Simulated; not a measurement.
According to DFT-PBE with PAW potentials, AlRu3N in the anti-perovskite structure (Pm-3m) relaxes to a = 3.998 Å. Al has 12 nearest neighbours from 2.83 Å (cuboctahedral); N has 6 nearest neighbours from 2.00 Å (octahedral). Its formation energy from the elements is -76 meV/atom, with no fitted shifts.

Electronic character: metallic (no gap). Gap from PBE with spin–orbit coupling: none (metallic). The magnetic state found is non-magnetic (starting moments vanished).

The bulk modulus is 255 GPa.

The start of the workflow was typed in or built on a structure type; neither database checked (COD, Materials Project) lists it. Its standing as an ambient phase is unchecked. The PBE relaxation kept the symmetry of its start; whether a distortion lowers the energy is not shown. The workflow began spin-polarised and lost its moments. The volume moved by 18 % from the start of the relaxation. The references are the lowest solids computed at this level, not always the standard phases (solids in place of the gases). Scalar-relativistic: spin–orbit coupling is off unless named, which matters more the heavier the elements.

Potentials: the earlier of the program's two PAW sets.
